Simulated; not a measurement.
Ge3H:
```xyz
8
Lattice="3.9979 0.0000 0.0000 -1.9990 3.4623 0.0000 0.0000 0.0000 47.0000" Properties=species:S:1:pos:R:3 pbc="T T F"
Ge     0.0000     0.0000    19.8702
Ge     0.0000     2.3082    20.6520
Ge     0.0000     2.3082    23.0915
Ge     1.9990     1.1541    23.9085
Ge     1.9990     1.1541    26.3480
Ge     0.0000     0.0000    27.1298
H      0.0000     0.0000    18.3299
H      0.0000     0.0000    28.6701
```
Free-standing layer in the xy plane with vacuum along z and no interaction between images.

Relaxed with r²SCAN+D4. Special points in fractions of this cell's reciprocal vectors: Γ (0.000, 0.000, 0.000); M (0.500, 0.000, 0.000); K (0.333, 0.333, 0.000).

Question: List the band energies nearest the valence-band maximum at these points for DFT-r²SCAN+D4 with spin–orbit coupling with PAW potentials.

Answer: In eV from the valence-band maximum; about four levels below and three above (degenerate sets whole), none deeper than 8.9 eV; points with the same levels are listed once.

| k | below | above |
|---|---|---|
| Γ | -0.18 -0.18 0.00 0.00 | 0.74 0.74 1.10 1.10 |
| M | -2.19 -2.19 -1.61 -1.61 | 1.29 1.29 1.47 1.47 |
| K | -2.56 -2.56 -2.56 -2.56 | 2.71 2.71 2.72 2.72 |

Space group P-3m1 (diamond (111) sheet of 3 bilayers). The layer was typed in or built on a layer type; whether it exists free-standing was not checked. The r²SCAN+D4 relaxation kept the symmetry of its start; whether a distortion lowers the energy is not shown.

Potentials: the later of the program's two PAW sets.
